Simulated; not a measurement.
An input:

Input:
```yaml
crystal:
  lattice:
    - [1.7810037914, 1.0282630184, 5.8214000001]
    - [-1.7810037914, 1.0282630184, 5.8214000001]
    - [0.0, -2.0565260368, 5.8214000001]
  atoms:
    - { symbol: Al, position: [0.0, 0.0, 0.0] }
    - { symbol: N, position: [0.875, 0.875, 0.875] }
    - { symbol: Ge, position: [0.5, 0.5, 0.5] }
    - { symbol: Si, position: [0.374967, 0.374967, 0.374967] }
kpoints:
  mp_grid: { grid: [8, 8, 8] }
hamiltonian:
  xc: r2scan
  pseudopotentials: { paw: { folder: ./paw }, kind: paw }
scf:
  occupations: { method: gaussian, width: 0.05 }
relax:
  f_tol: 0.02
  max_steps: 150
  cell: {}
output: { eigenvalues: true }
```

Question: How many symmetry operations and irreducible k-points will the run report?

Answer: 6 operations, 65 of 512 k-points.

Question: With a cutoff of 500 eV, how many plane waves at Γ?

Answer: 1665.

It took about 2.1 core-minutes (a rough figure) on shared server cores.

Space group R3m. The start of the workflow was typed in or built on a structure type; neither database checked (COD, Materials Project) lists it. Its standing as an ambient phase is unchecked. The r²SCAN relaxation kept the symmetry of its start; whether a distortion lowers the energy is not shown. Its formation energy is positive at this level, so the cell may be metastable or incomplete.

Potentials: the earlier of the program's two PAW sets. The files were generated under PBE; for other functionals the program regenerates the frozen cores, and for LDA and PBEsol the local potential too.

The program is a plane-wave DFT code.
